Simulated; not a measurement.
Cs₄Fe₂O₅, one structure, two calculations

Cell: a Materials Project structure (computed, not necessarily an observed phase), atoms as given.

```cif
data_structure
_symmetry_space_group_name_H-M 'P 1'
_symmetry_Int_Tables_number 1
_cell_length_a 9.8188
_cell_length_b 9.8188
_cell_length_c 7.7118
_cell_angle_alpha 96.268
_cell_angle_beta 96.268
_cell_angle_gamma 135.428
_cell_volume 499.69
loop_
_atom_site_label
_atom_site_type_symbol
_atom_site_fract_x
_atom_site_fract_y
_atom_site_fract_z
_atom_site_occupancy
Cs1 Cs 0.53600 0.46400 0.75000 1
Cs2 Cs 0.46400 0.53600 0.25000 1
Cs3 Cs 0.98162 0.01838 0.75000 1
Cs4 Cs 0.01838 0.98162 0.25000 1
Cs5 Cs 0.47559 0.83430 0.61563 1
Cs6 Cs 0.16570 0.52441 0.88437 1
Cs7 Cs 0.52441 0.16570 0.38437 1
Cs8 Cs 0.83430 0.47559 0.11563 1
Fe9 Fe 0.30730 0.99293 0.90253 1
Fe10 Fe 0.00707 0.69270 0.59747 1
Fe11 Fe 0.69270 0.00707 0.09747 1
Fe12 Fe 0.99293 0.30730 0.40253 1
O13 O 0.27058 0.96990 0.64396 1
O14 O 0.03010 0.72942 0.85604 1
O15 O 0.72942 0.03010 0.35604 1
O16 O 0.96990 0.27058 0.14396 1
O17 O 0.50000 0.00000 0.00000 1
O18 O 0.00000 0.50000 0.50000 1
O19 O 0.64063 0.80208 0.96661 1
O20 O 0.19792 0.35937 0.53339 1
O21 O 0.35937 0.19792 0.03339 1
O22 O 0.80208 0.64063 0.46661 1
```

Sites (sets of like atoms) are named by element and the number of their first atom in this list.

First run. All values are calculated (DFT, PBE, plane waves and PAW, scalar-relativistic, collinear spin, 420 eV cutoff, Γ-centred 3×3×3 k-points, Fermi–Dirac smearing 0.02 eV), not measured. Start moments as typed (μB): 0 0 0 0 0 0 0 0 -5 5 5 -5 0 0 0 0 0 0 0 0 0 0 by atom. The program fits them to the shells of the files, so those used differ somewhat.

```csv
site,atom,V_zz (10²¹ V/m²),η,m (μB)
Cs1,1,2.98,0.19,0.00
Cs3,3,3.16,0.78,0.00
Cs5,5,-4.89,0.29,0.00
Fe,9,5.48,0.80,-3.20
O13,13,-3.28,0.95,0.00
O17,17,4.98,0.34,0.00
O19,19,2.15,0.22,0.25
```

Second run. The same atoms and settings, except that a Hubbard term is added (U = 4.0 eV on Fe d).

Question: What does the second run give?

Answer: 

```tsv
site	atom	V_zz	η	change of V_zz	m (μB)
Cs1	1	2.77	0.05	-0.21	0.00
Cs3	3	-3.23	0.73	–	0.00
Cs5	5	-5.19	0.47	-0.30	0.00
Fe	9	-7.11	0.99	–	-3.51
O13	13	-3.03	0.80	+0.25	0.00
O17	17	5.07	0.23	+0.09	0.00
O19	19	1.96	0.27	-0.19	0.22
```

The largest change of V_zz along a kept axis is on Cs5, from -4.89 to -5.19. The whole tensor moves most on Fe, by 2.18 along its most changed direction. In per cent, |V_zz| changes by -7 to +6 on Cs, -8 to +2 on O (all sites that start above 0.5, bar those whose gradient vanishes or changes sign or whose main axis turns by over 40°). Where |V_zz| stays above 0.1 and the axes keep their order, η moves most on Cs5, from 0.29 to 0.47. On Fe, Cs3 the largest principal value lies along another axis in the second run, so the two V_zz can't be compared directly. The absolute magnetisation of the cell goes from 16.7 to 17.9 μB. Isomer shifts (Fe against α-Fe, from the density at the nucleus and a line fitted to measured compounds for each functional; the lines scatter by about 0.1 mm/s, so smaller changes between functionals mean little): Fe 0.27 → 0.13 mm/s.

Without spin–orbit coupling (the program notes it for Cs) the gradients can shift by some per cent, and by up to a factor of two, as the program warns. With these PAW files V_zz is typically within 2 to 3 % of all-electron values, but misses above 10 % occur on Fe. The magnetic order is the one that the run reached from its start moments, not necessarily the measured one.
For the first run: The largest force is 0.5 eV/Å, so the atoms aren't at the calculated equilibrium and relaxing them would move these values.
For the second run: The largest force is 0.4 eV/Å, so the atoms aren't at the calculated equilibrium and relaxing them would move these values.

Time and hardware: of two timed runs behind this (inputs of 22 atoms), the shorter took 5.3 min of wall time and the longer 5.6 min, on 2 threads of Intel Xeon at 2.5 GHz (Skylake/Cascade Lake). Launch command: `dft run input.yaml --threads 2 --pin off --max-ram 5120MiB --backend cpu --events-out ev --progress --plain --runs-dir out`. The hosts were shared with other jobs. The program was a development build.
